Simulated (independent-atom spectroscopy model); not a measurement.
# X-ray reflectivity of TiSi₂ / Sc / Au / GaAs

Calculated: specular X-ray reflectivity by Parratt recursion with Névot-Croce roughness and Henke factors; no beam divergence or background; θ is the grazing angle of incidence, not 2θ. Photon energy 10000 eV; layers from the top.

```
layer  density (g/cm³)  thickness (nm)  roughness of its top (nm)
TiSi₂             4.02            13.4                       0.74
   Sc             2.97            2.02                       0.33
   Au            17.52            13.9                       0.67
 GaAs             5.32       substrate                       0.16
```

(θ (°), log₁₀ R): (0.080, -0.01), (0.110, -0.02), (0.140, -0.02), (0.170, -0.03), (0.200, -0.05), (0.230, -0.07), (0.260, -0.16), (0.290, -0.33), (0.320, -0.20), (0.350, -0.16), (0.380, -0.22), (0.410, -0.37), (0.440, -0.59), (0.470, -1.01), (0.500, -1.62), (0.530, -1.21), (0.560, -1.21), (0.590, -1.53), (0.620, -1.96), (0.650, -2.53), (0.680, -3.03), (0.710, -2.10), (0.740, -1.85), (0.770, -1.94), (0.800, -2.29), (0.830, -2.74), (0.860, -3.30), (0.890, -4.67), (0.920, -2.90), (0.950, -2.50), (0.980, -2.47), (1.010, -2.69), (1.040, -3.07), (1.070, -3.46), (1.100, -4.08), (1.130, -3.98), (1.160, -3.26), (1.190, -3.02), (1.220, -3.06), (1.250, -3.30)

The reflectivity stays below one half from 0.41° on. Away from its ends the grid shows 5 minima deeper than 0.02 in log₁₀ R, and log₁₀ R is -3.3 at 1.25°.
